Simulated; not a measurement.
**Computed frozen-phonon scan: SnSe (rock salt)**

Starting cell, SnSe (rock salt):

```
SnSe
1.0
    0.00000     6.06088     6.06088
    3.03044     3.03044     6.06088
    3.03044     3.03044     0.00000
Sn Se
2 2
Direct
  0.00000   0.50000   0.50000
  0.50000   0.50000   0.50000
  0.00000   0.00000   0.00000
  0.50000   0.00000   0.00000
```

The atoms are displaced by Q × the pattern below (from a DFPT mode at X = (0.5, 0.5, 0.0), largest move 1; Q in Å), at fixed cell. It is one choice among 2 degenerate patterns. (q is in reciprocal vectors of the primitive cell; the cell shown is doubled to hold the pattern.)

```tsv
atom	x	y	z
Sn1	0.000	1.000	0.000
Sn2	0.000	-1.000	0.000
Se3	0.000	0.375	0.000
Se4	0.000	-0.375	0.000
```

Computed with PBE (plane waves to 420 eV, PAW, scalar-relativistic). k mesh 9×9×9 (Γ-centred), Fermi-Dirac smearing 0.05 eV. Energies are smeared free energies. Stress and pressure are positive under compression. With partly filled bands, energies and forces of such displacements shift with the k mesh and the smearing. At this level the bands of SnSe all but touch (about 0.03 eV apart at the sampled k-points). SnSe was relaxed with its symmetry unable to fall, and the undisplaced structure is a saddle: its optical modes at Γ are imaginary by DFPT (30i cm⁻¹, without the LO–TO term), though the mode scanned here is stable. The relaxation of SnSe began in P3_121 and ended in this group. This is one of several known forms of SnSe; the measured ambient cells at hand have space group No. 62. The zero of ΔE is the undisplaced structure.

```tsv
Q (Å)	ΔE (eV/cell)	−dE/dQ from forces (eV/Å)	P (GPa)
-0.180	0.0355	0.636	1.1
-0.150	0.0200	0.408	0.8
-0.120	0.0104	0.245	0.5
-0.090	0.0048	0.137	0.3
-0.060	0.0018	0.068	0.1
-0.030	0.0004	0.027	0.1
0.000	0.0000	0.000	0.0
0.030	0.0004	-0.027	0.1
0.060	0.0018	-0.068	0.1
0.090	0.0048	-0.137	0.3
0.120	0.0104	-0.245	0.5
0.150	0.0200	-0.408	0.8
0.180	0.0355	-0.636	1.1
```

Key numbers:

- Energy at Q = 0.180 Å = 35.5 meV/cell
- Space group of the distorted cell = Cmcm (No. 63), lowered from Fm-3m
- Symmetry of the curve = even: the same for both signs
- Shape of the curve = a single well with its minimum at or next to zero displacement
- Harmonic wavenumber from the curvature (finite differences) = 30 cm⁻¹
- Wavenumber by perturbation theory (DFPT, on another k mesh) = 30 cm⁻¹

(A displaced cell: forces are minus the slopes of the energy, force constants its curvatures, and phonons follow from these.)
